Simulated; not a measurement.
The relaxed structure here is a generated cell of ZnSe: the first start was made by a random draw of sites in a space group, and the end was not matched to a known phase here, so it may be hypothetical. Known forms of ZnSe include space group No. 216.

One stationary structure of ZnSe. These are PBE (plane waves to 420 eV, PAW, scalar-relativistic) values and carry that method's errors.

```
CELL_PARAMETERS angstrom
      5.58084     0.00000     0.00000
      0.00000     3.87381     0.00000
     -1.88831     0.00000     8.46325
ATOMIC_POSITIONS crystal
  Se 0.52901 0.00000 0.80425
  Se 0.47099 0.00000 0.19575
  Se 0.82952 0.50000 0.56778
  Se 0.17048 0.50000 0.43222
  Zn 0.50000 0.50000 0.00000
  Zn 0.10834 0.50000 0.13706
  Zn 0.89166 0.50000 0.86294
  Zn 0.50000 0.00000 0.50000
```

### Question
Find the space group and the Wyckoff positions (tolerance 0.01 Å).

### Answer
Space group P2/m (No. 10); a = 5.5808 Å, b = 3.8738 Å, c = 8.6713 Å, α = γ = 90.00°, β = 102.58°

```tsv
atom	site	symmetry	x	y	z
Se	2m	m	0.4710	0.0000	0.1958
Se	2n	m	0.1705	0.5000	0.4322
Zn	1e	2/m	0.5000	0.5000	0.0000
Zn	2n	m	0.1083	0.5000	0.1371
Zn	1g	2/m	0.5000	0.0000	0.5000
```

### Question
Give the shortest distances between elements (the closest pairs, up to four, under 3.6 Å).

### Answer
Zn–Zn 2.42 Å; Se–Se 2.44 Å; Se–Zn 2.51 Å.

- Volume per atom: 22.87 Å³
- Band gap: no gap (metallic)
- Density of states at the Fermi level: about 0.086 states/eV/atom (0.05 eV Fermi–Dirac broadening, 9×12×6 k-mesh)

The relaxed cell holds bonded Se–Se pairs (2.44 Å). No spin polarisation in the result.

The run could not lose the symmetry of its start, so the end can be a saddle point.
